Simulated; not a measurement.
Mg₂Sn (antifluorite type, space group Fm-3m)

```
CELL_PARAMETERS angstrom
      0.00000     3.40806     3.40806
      3.40806     0.00000     3.40806
      3.40806     3.40806     0.00000
ATOMIC_POSITIONS crystal
  Sn 0.00000 0.00000 0.00000
  Mg 0.25000 0.25000 0.25000
  Mg 0.75000 0.75000 0.75000
```

Method: PBE (plane waves to 420 eV, PAW, scalar-relativistic). DFPT wavenumbers on a 12×12×12 k mesh, in cm⁻¹ and rounded to 5; i marks imaginary ones, q is in fractions of the reciprocal vectors of the cell shown, and the three acoustic modes at Γ are left out. The program warned that its band solver left a few bands short of their tolerance. At this level the bands of Mg2Sn touch or barely overlap; measurements give the solid a gap. Mg2Sn was relaxed with its symmetry unable to fall.

Task: Is the structure dynamically stable at Γ, L = (0.5, 0.0, 0.0), X = (0.5, 0.5, 0.0)?

Result: No imaginary mode at these points (lowest 50 cm⁻¹ at L = (0.5, 0.0, 0.0)); other wave vectors were not tested.

Task: List the wavenumbers at Γ, L = (0.5, 0.0, 0.0), X = (0.5, 0.5, 0.0), with degeneracies.

Result: 
```tsv
q	wavenumbers (cm⁻¹)
Γ	185 (×3), 210 (×3)
L = (0.5, 0.0, 0.0)	50 (×2), 110, 190 (×2), 190, 195 (×2), 245
X = (0.5, 0.5, 0.0)	65 (×2), 120, 150, 150 (×2), 215 (×2), 275
```
